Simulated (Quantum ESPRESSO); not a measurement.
## Quadrupole interaction in BaAlSiH (changed cell)

```xyz
4
Lattice="4.3776 0.0000 0.0000 -2.1888 3.7911 0.0000 0.0000 0.0000 5.1573" Properties=species:S:1:pos:R:3 pbc="T T T"
Ba     0.0000     0.0000     0.0144
Al     2.1888     1.2637     2.4105
Si     0.0000     2.5274     2.7998
H      2.1888     1.2637     0.6697
```
The cell was made here from a computed Materials Project entry: strained by -2 % along the unique axis and by +1 % across it, atoms relaxed (PBE without dispersion, pw.x of a modified build of Quantum ESPRESSO, symmetry kept). The parent is BaAlSiH in P3m1; whether this form has been observed was not checked. Stability against distortions was not tested.

Computed: field gradients by a PBE PAW density (pw.x of Quantum ESPRESSO, JTH datasets) with the all-electron reconstruction of Petrilli and co-workers, 30 Ha, k-mesh 6×6×4 through Γ.

| site | site symmetry | Vzz (a.u.) | η_Q | ∣C_Q∣ (MHz) |
|---|---|---|---|---|
| Ba (atom 1) | 3m | 0.444 | 0.00 | 25.6 (¹³⁷Ba) |
| Al (atom 2) | 3m | 0.098 | 0.00 | 3.37 (²⁷Al) |
| Si (atom 3) | 3m | -0.187 | 0.00 | – |
| H (atom 4) | 3m | 0.047 | 0.00 | 0.031 (²H) |

Quadrupole moments taken as inputs (sizes, barn, from the tables of PySCF and pymatgen): ¹³⁷Ba 0.245, ²⁷Al 0.1466, ²H 0.00286.

Convention: |Vzz| is the largest principal value, η_Q = (Vxx − Vyy)/Vzz, |C_Q| = |eQVzz/h|. Cores are frozen. Against all-electron runs on small test molecules, this scheme's |Vzz| missed by −7 % on Al, −6 % on Si, −3 to +1 % on H. Ba had no test against all-electron runs. Spin–orbit coupling is left out, a limit on Ba.
